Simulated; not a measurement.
SrSi:
```
SrSi
1.0
    2.40895    -5.68677     0.00000
    2.40895     5.68677     0.00000
    0.00000     0.00000     4.04906
Sr Si
2 2
Direct
  0.36089   0.63911   0.75000
  0.63911   0.36089   0.25000
  0.06396   0.93604   0.75000
  0.93604   0.06396   0.25000
```

Relaxed with PBE. Special points in fractions of this cell's reciprocal vectors: Γ (0.000, 0.000, 0.000); Y (-0.500, 0.500, 0.000); C0 (-0.295, 0.705, 0.000); Σ0 (0.295, 0.295, 0.000); Z (0.000, 0.000, 0.500); A0 (0.295, 0.295, 0.500); E0 (-0.295, 0.705, 0.500); T (-0.500, 0.500, 0.500); S (0.000, 0.500, 0.000); R (0.000, 0.500, 0.500).

**Question.** List the band energies nearest the Fermi level at these points for the unnamed program at the PBE level (PAW).

**Answer.** In eV from the Fermi level; about four levels below and three above (degenerate sets whole), none deeper than 8.9 eV; points with the same levels are listed once.

```json
[
 {"k": "Γ", "below": "-2.26 -2.21 -1.84 -0.44", "above": "1.02 1.04 2.48"},
 {"k": "Y", "below": "-1.92 -1.05 -0.24 -0.17", "above": "1.87 1.94 2.02"},
 {"k": "C0", "below": "-3.59 -2.12 -1.18 -1.14", "above": "0.73 1.33 1.88"},
 {"k": "Z", "below": "-1.48 -1.48 -0.05 -0.05", "above": "2.74 2.74 3.96 3.96"},
 {"k": "A0", "below": "-2.72 -2.72 -1.52 -1.52", "above": "0.71 0.71 2.90 2.90"},
 {"k": "T", "below": "-3.03 -3.03 -1.20 -1.20", "above": "1.12 1.12 2.14 2.14"},
 {"k": "S", "below": "-3.56 -2.12 -1.87 -0.81", "above": "0.86 1.45 1.71"},
 {"k": "R", "below": "-2.55 -2.55 -1.61 -1.61", "above": "0.50 0.50 3.54 3.54"}
]
```

Space group Cmcm. The first step of the workflow began from a Materials Project structure, measured or hypothetical; the Crystallography Open Database files this formula in space group No. 63, but the cells were not matched. Its standing as an ambient phase is unchecked. Symmetry was held in the PBE relaxation; whether a distortion lowers the energy is not shown. Scalar-relativistic: spin–orbit coupling is off unless named, which matters more the heavier the elements.

Potentials: the later of the program's two PAW sets.
